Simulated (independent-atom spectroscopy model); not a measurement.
X-ray reflectivity of WSe₂ / Si

Calculated: specular X-ray reflectivity by Parratt recursion with Névot-Croce roughness and Henke factors; no beam divergence or background; θ is the grazing angle of incidence, not 2θ. Photon energy 8047.8 eV; layers from the top.

```csv
layer,density (g/cm³),thickness (nm),roughness of its top (nm)
WSe₂,8.59,5.52,0.6
Si,2.33,substrate,0.67
```

(θ (°), log₁₀ R): (0.100, -0.02), (0.150, -0.03), (0.200, -0.04), (0.250, -0.18), (0.300, -0.32), (0.350, -0.47), (0.400, -0.64), (0.450, -0.82), (0.500, -1.02), (0.550, -1.24), (0.600, -1.48), (0.650, -1.76), (0.700, -2.07), (0.750, -2.44), (0.800, -2.88), (0.850, -3.40), (0.900, -3.66), (0.950, -3.47), (1.000, -3.28), (1.050, -3.18), (1.100, -3.15), (1.150, -3.17), (1.200, -3.22), (1.250, -3.32), (1.300, -3.44), (1.350, -3.60), (1.400, -3.80), (1.450, -4.03), (1.500, -4.31), (1.550, -4.64), (1.600, -4.99), (1.650, -5.20), (1.700, -5.15), (1.750, -5.02), (1.800, -4.93), (1.850, -4.89), (1.900, -4.89), (1.950, -4.93), (2.000, -5.00), (2.050, -5.11), (2.100, -5.24), (2.150, -5.41), (2.200, -5.61), (2.250, -5.84), (2.300, -6.10), (2.350, -6.37), (2.400, -6.61), (2.450, -6.73), (2.500, -6.73), (2.550, -6.70), (2.600, -6.68), (2.650, -6.68), (2.700, -6.72), (2.750, -6.79), (2.800, -6.89), (2.850, -7.01), (2.900, -7.16), (2.950, -7.34), (3.000, -7.54), (3.050, -7.75)

The reflectivity stays below one half from 0.3° on. Away from its ends the grid shows 3 minima deeper than 0.02 in log₁₀ R, and log₁₀ R is -7.8 at 3.05°.
